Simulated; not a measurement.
A run. Input:

Input:
```yaml
crystal:
  lattice:
    - [4.0433307806, 0.0, 0.0]
    - [-2.0216653903, 3.5016271719, 0.0]
    - [0.0, 0.0, 17.4329126121]
  atoms:
    - { symbol: In, position: [0.3333333333, 0.6666666667, 0.3302688193] }
    - { symbol: In, position: [0.6666666667, 0.3333333333, 0.6697311807] }
    - { symbol: In, position: [0.6666666667, 0.3333333333, 0.8302688193] }
    - { symbol: In, position: [0.3333333333, 0.6666666667, 0.1697311807] }
    - { symbol: Se, position: [0.3333333333, 0.6666666667, 0.597532407] }
    - { symbol: Se, position: [0.6666666667, 0.3333333333, 0.402467593] }
    - { symbol: Se, position: [0.6666666667, 0.3333333333, 0.097532407] }
    - { symbol: Se, position: [0.3333333333, 0.6666666667, 0.902467593] }
kpoints:
  mp_grid: { grid: [8, 8, 2] }
  band_path:
    path:
      - [[0.0, 0.0, 0.0], [0.5, 0.0, 0.0], [0.3333333333, 0.3333333333, 0.0], [0.0, 0.0, 0.0], [0.0, 0.0, 0.5], [0.5, 0.0, 0.5], [0.3333333333, 0.3333333333, 0.5], [0.0, 0.0, 0.5]]  # Γ-M-K-Γ-A-L-H-A
      - [[0.5, 0.0, 0.5], [0.5, 0.0, 0.0]]  # L-M
      - [[0.3333333333, 0.3333333333, 0.5], [0.3333333333, 0.3333333333, 0.0]]  # H-K
      - [VBM, CBM]
    npoints: 12
hamiltonian:
  xc: r2scan
  pseudopotentials: { paw: { folder: ./paw }, kind: paw }
scf:
  n_extra_bands: 16
  convergence: { dr2_threshold: 0.0000000001 }
  occupations: { method: fixed }
checkpoint: { write: static.run }
output:
  forces: true
  stress: true
  eigenvalues: true
  cutoff_correction: 700 eV
  dos:
    e_range: [-15.0, 12.0]
    de: 0.05
    nscf_kmesh: { grid: [12, 12, 3] }
    projected: { site_lists: { cell: [In, Se] } }
```

Output (shortened):

```
Pseudopotential: In, paw, valence charge 13
Pseudopotential: Se, paw, valence charge 16
Functional definition: r2SCAN
Crystal: 8 atoms, lattice volume = 246.819 Å³
Basis set: ecut = 500 eV, 6309 PW (Γ), exchange–correlation on 120×120×512 points (64 copies of the dense FFT grid, shifted against one another)
Bands: 74, of which v1, the nominal top of the filled ones, is band 58 counted from 1 (57 counted from 0)
Symmetry: 24 space group operations
Space group: P63/mmc (ITA 194), of the structure as read, at distance tolerance 6.3e-5 Å
k-points: 20 of 128
SCF iter   1: F=—  HF=-44369.453452 eV  |F-HF|=—  |Δ(HF+E_count)|=         —  Δρ=4.67e-2  dr2=2.22e1  dr2_τ=9.42e-2  ethr=3.10e-3  ⟨swp⟩=4.8  Hψ=5086  notcnv=0  defer=264
preconditioner: auto → Resta (q_TF=auto, 2.406 Å⁻¹)
SCF iter   2: F=—  HF=-44365.705445 eV  |F-HF|=—  |Δ(HF+E_count)|=    3.75e0  Δρ=2.06e-2  dr2=1.21e0  dr2_τ=9.14e-2  ethr=3.10e-3  ⟨swp⟩=3.1  Hψ=2635  notcnv=0  defer=258
SCF iter   3: F=—  HF=-44365.541187 eV  |F-HF|=—  |Δ(HF+E_count)|=   1.64e-1  Δρ=1.18e-2  dr2=2.65e-1  dr2_τ=2.73e-3  ethr=1.04e-3  ⟨swp⟩=2.8  Hψ=2729  notcnv=0  defer=261
SCF iter   4: F=—  HF=-44365.523645 eV  |F-HF|=—  |Δ(HF+E_count)|=   1.75e-2  Δρ=1.68e-3  dr2=1.16e-2  dr2_τ=2.44e-4  ethr=2.29e-4  ⟨swp⟩=3.2  Hψ=2467  notcnv=0  defer=269
SCF iter   5: F=—  HF=-44365.518985 eV  |F-HF|=—  |Δ(HF+E_count)|=   4.66e-3  Δρ=7.21e-4  dr2=1.31e-3  dr2_τ=2.43e-5  ethr=9.98e-6  ⟨swp⟩=3.0  Hψ=2485  notcnv=0  defer=280
SCF iter   6: F=—  HF=-44365.519616 eV  |F-HF|=—  |Δ(HF+E_count)|=   6.31e-4  Δρ=1.38e-4  dr2=1.12e-4  dr2_τ=1.59e-6  ethr=1.13e-6  ⟨swp⟩=2.0  Hψ=1580  notcnv=0  defer=280
SCF iter   7: F=—  HF=-44365.519622 eV  |F-HF|=—  |Δ(HF+E_count)|=   6.71e-6  Δρ=3.22e-5  dr2=5.15e-6  dr2_τ=1.55e-7  ethr=9.63e-8  ⟨swp⟩=2.0  Hψ=1952  notcnv=0  defer=232
SCF iter   8: F=—  HF=-44365.519761 eV  |F-HF|=—  |Δ(HF+E_count)|=   1.39e-4  Δρ=9.88e-6  dr2=5.08e-7  dr2_τ=1.08e-8  ethr=4.44e-9  ⟨swp⟩=2.9  Hψ=2186  notcnv=0  defer=232
SCF iter  11: F=-44365.519761 eV  HF=-44365.519761 eV  |F-HF|=1.46e-11  |Δ(HF+E_count)|=  6.69e-10  Δρ=1.46e-7  dr2=5.92e-11  dr2_τ=2.62e-12  ethr=1.00e-12  ⟨swp⟩=13.3  Hψ=8803  notcnv=0
SCF 1 converged in 11 iterations: F = -44365.519761 eV  dr2 = 5.92e-11
NSCF: frozen V_eff on 28 k-points
NSCF: frozen V_eff on 28 k-points
NSCF: frozen V_eff on 11 k-points
NSCF: frozen V_eff on 4 k-points
NSCF: frozen V_eff on 3 k-points
NSCF: frozen V_eff on 3 k-points
NSCF: frozen V_eff on 3 k-points
NSCF: frozen V_eff on 3 k-points
NSCF: frozen V_eff on 124 k-points
NSCF: frozen V_eff on 38 k-points
SCF converged after 11 iterations
Free energy (F): -44365.519761 eV
Harris-Foulkes:  -44365.519761 eV  (|F-HF|=1.46e-11)
Internal energy: -44365.519761 eV  (E = F + TS)
E sigma→0 (E₀):  -44365.519761 eV
Estimated correction to a cutoff of 700 eV: -0.002607 eV
Fermi energy:    6.122994 eV
--- Per-component energies (eV) ---
  E_band       = -1999.503158
  E_kinetic    = 1314.449065
  E_local      = -17051.426204  (includes V_loc(G=0)·N_el)
  E_nonlocal   = -106.444628
  E_hartree    = 8257.565420
  E_xc         = -848.052819
  E_vxc        = -765.001161  (∫ρ·V_xc dr)
  E_paw        = -25510.926829  (= ΣΔE_a)
  E_vpaw       = -1952.092086  (= ΣTr[D̂ρ^β])
  E_aug_tail   = -0.000392  (compensation charges beyond the density's cutoff)
  E_vtau       = 45.881846  (kinetic-family band-sum trace: ∫τ·v_τ [+ j·A + Jᵃ·Aᵃ] dr)
  E_ewald      = -10417.486532
  E_core_change = -3.196842  (= ΣΔE_core)
  E_smearing   =  0.000000  (= −TS)
  E_closure    =  0.000000  (closes the sum)
  Σ components = -44365.519761   (vs F -44365.519761, Δ=0.00e0)
  [band-id]    e_kinetic+e_local+e_nonlocal+2·e_hartree+e_vxc+e_vpaw+e_augmentation_tail+e_vtau = -1999.502720   (vs E_band -1999.503158, Δ=4.37e-4)
--- Forces (eV/Å), atoms counted from 1 ---
  atom   1  In     0.00000000     0.00000000    -0.00031831
  atom   2  In     0.00000000     0.00000000     0.00031831
  atom   3  In     0.00000000     0.00000000    -0.00031831
  atom   4  In     0.00000000     0.00000000     0.00031831
  atom   5  Se     0.00000000     0.00000000    -0.00021077
  atom   6  Se     0.00000000     0.00000000     0.00021077
  atom   7  Se     0.00000000     0.00000000    -0.00021077
  atom   8  Se     0.00000000     0.00000000     0.00021077
  max |Σ_I F_I| component: 1.16e-17 eV/Å
--- Stress (GPa, compression-positive) ---
        0.000547       0.000000       0.000000
        0.000000       0.000547       0.000000
        0.000000       0.000000       0.002338
  P = ⅓ Tr σ = 0.0011 GPa (0.011 kbar)
--- Band table (eV; the first three rows and the last of 20) ---
  k-point 0: bands = ["-41.9852", "-41.9852", "-41.9852", "-41.9852", "-41.9852", "-41.9852", "-41.9852", "-41.9852", "-41.9532", "-41.9532", "-41.9532", "-41.9532", "-41.9531", "-41.9531", "-41.9531", "-41.9531", "-41.9406", "-41.9406", "-41.9406", …
  k-point 1: bands = ["-41.9852", "-41.9852", "-41.9852", "-41.9852", "-41.9852", "-41.9852", "-41.9852", "-41.9852", "-41.9532", "-41.9532", "-41.9532", "-41.9532", "-41.9531", "-41.9531", "-41.9531", "-41.9531", "-41.9406", "-41.9406", "-41.9406", …
  k-point 2: bands = ["-41.9852", "-41.9852", "-41.9852", "-41.9852", "-41.9852", "-41.9852", "-41.9852", "-41.9852", "-41.9532", "-41.9532", "-41.9532", "-41.9532", "-41.9532", "-41.9532", "-41.9531", "-41.9531", "-41.9406", "-41.9406", "-41.9406", …
  k-point 19: bands = ["-41.9851", "-41.9851", "-41.9851", "-41.9851", "-41.9850", "-41.9850", "-41.9850", "-41.9850", "-41.9533", "-41.9533", "-41.9532", "-41.9532", "-41.9532", "-41.9532", "-41.9532", "-41.9532", "-41.9404", "-41.9404", "-41.9404", …
```

Cost: roughly 5 core-minutes on shared cores.

Space group P6_3/mmc. The cell was relaxed with r²SCAN under the symmetry of its start. A crystal of weakly bound layers computed without a dispersion correction: the cell and the soft elastic constants depend strongly on that. Scalar-relativistic: spin–orbit coupling is off unless named, which matters more the heavier the elements.

Potentials: the earlier of the program's two PAW sets. The files were generated under PBE; for other functionals the program regenerates the frozen cores, and for LDA and PBEsol the local potential too.

The program is a plane-wave DFT code.
